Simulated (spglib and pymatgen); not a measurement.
Space group P4/mmm (No. 123); a = b = 3.4052 Å, c = 4.8671 Å, α = β = γ = 90.00°

```
atom  site  symmetry       x       y       z
----  ----  --------  ------  ------  ------
Na      1d     4/mmm  0.5000  0.5000  0.5000
Bi      1a     4/mmm  0.0000  0.0000  0.0000
```

What layers does a cut along (101) meet, and what is the surface unit cell?

Surface mesh 3.405 Å × 5.940 Å, angle 90.0°, area 20.23 Å². The stacking repeats (up to a lateral shift) every 2.790 Å. Layers (atoms within 0.1 Å grouped), per mesh:

```
layer  height (Å)  atoms  gap to next (Å)
-----  ----------  -----  ---------------
1            0.00  Bi Na             2.79
```

Coordinates from mp-22924 of the Materials Project (computed, not measured). By spglib and pymatgen, symprec 0.01 Å.
